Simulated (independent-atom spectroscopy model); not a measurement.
# GdO: calculated X-ray and electron spectroscopy data

Density 7.308 g/cm³ (from a cell in the Crystallography Open Database); formula mass 173 g/mol; mass fractions Gd 90.8 %, O 9.2 %.

**Electron backscattering and penetration.** Simulated by single-scattering Monte Carlo in a thick homogeneous target (6000 tracks per energy, so values carry statistical noise): Dirac partial-wave elastic cross sections of free atoms and continuous slowing down by the Joy-Luo formula, without straggling or secondary electrons. Tracks are followed down to 3 % of the beam energy or 100 eV, whichever is larger.

Beam tilt 0° from the normal.

| beam (keV) | backscatter coefficient | mean exit energy / beam energy | depth holding 99 % of tracks (nm) | median deposition depth (nm) | radius holding 90 % of exits (nm) |
| --- | --- | --- | --- | --- | --- |
| 5 | 0.38 | 0.73 | 160 | 47 | 76 |
| 25 | 0.42 | 0.76 | 1900 | 560 | 970 |
| 50 | 0.43 | 0.75 | 5800 | 1700 | 3200 |

**Microprobe k-ratios.** Simulated microprobe data: single-scattering Monte Carlo (8000 tracks, Dirac elastic cross sections, Joy-Luo stopping), k-ratios against notional pure-element standards, absorption on the way out, no fluorescence or Coster-Kronig feeding. H to Be give no line. Absorption of lines under 1 keV comes from tables that are poor there, so their k-ratios are uncertain by tens of per cent; lines near an edge of the matrix are ill-defined too.

Beam 20 keV at normal incidence, take-off angle 40°.

```csv
line,mass share (%),k-ratio,k / mass fraction,escaping fraction,mean depth (nm)
Gd Lα,90.8,0.872,0.96,0.93,320
O Kα,9.2,0.0439,0.48,0.18,430
```

Timing: of two timed runs behind this (inputs of 2 atoms), the shorter needed 1 s of wall time and the longer 3 s, on one thread of Intel Xeon at 2.6 GHz (Ice Lake). The hosts were shared with other jobs, which can slow a run.
